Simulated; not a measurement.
Si in space group Cmcm (No. 63; Si on 8f, Si on 8f, Si on 8f) at seven volumes, DFT-r²SCAN with PAW potentials, shape and atoms relaxed at each. One row is withheld.

```json
[
 {"V (Å³/atom)": "19.746", "P (GPa)": "?", "gap on the k-mesh (eV)": "?"},
 {"V (Å³/atom)": "20.397", "P (GPa)": "5.89", "gap on the k-mesh (eV)": "0.58"},
 {"V (Å³/atom)": "21.048", "P (GPa)": "2.72", "gap on the k-mesh (eV)": "0.64"},
 {"V (Å³/atom)": "21.699", "P (GPa)": "0.00", "gap on the k-mesh (eV)": "0.70"},
 {"V (Å³/atom)": "22.350", "P (GPa)": "-2.33", "gap on the k-mesh (eV)": "0.75"},
 {"V (Å³/atom)": "23.001", "P (GPa)": "-4.31", "gap on the k-mesh (eV)": "0.80"},
 {"V (Å³/atom)": "23.652", "P (GPa)": "-6.00", "gap on the k-mesh (eV)": "0.84"}
]
```

### Question
Fit the shown pressures and predict the withheld one.

### Answer
P = (3/2)B₀(x^(7/2) − x^(5/2))[1 + (3/4)(B′ − 4)(x − 1)] with x = (V₀/V)^(2/3). Least squares on the six rows gives V₀ = 21.698 Å³/atom, B₀ = 83.6 GPa, B′ = 4.24. At V = 19.746, x = 1.0649 and P = 9.63 GPa. The run itself gave 9.58 GPa.

### Question
Do the same for the gap.

### Answer
A parabola in y = ln(V/V₀) gives E_g = 0.70 + (1.8)y + (-2)y² eV; at y = -0.0943 that is 0.51 eV. The run gave 0.51 eV.

The first step of the workflow began from a Materials Project structure, measured or hypothetical; the Crystallography Open Database copy checked does not list it. It is not the phase usual at ambient conditions (space group No. 227). The cell was relaxed with r²SCAN under the symmetry of its start; phonons on a q-mesh show no instability.

Potentials: the earlier of the program's two PAW sets. The files were generated under PBE; for other functionals the program regenerates the frozen cores, and for LDA and PBEsol the local potential too.
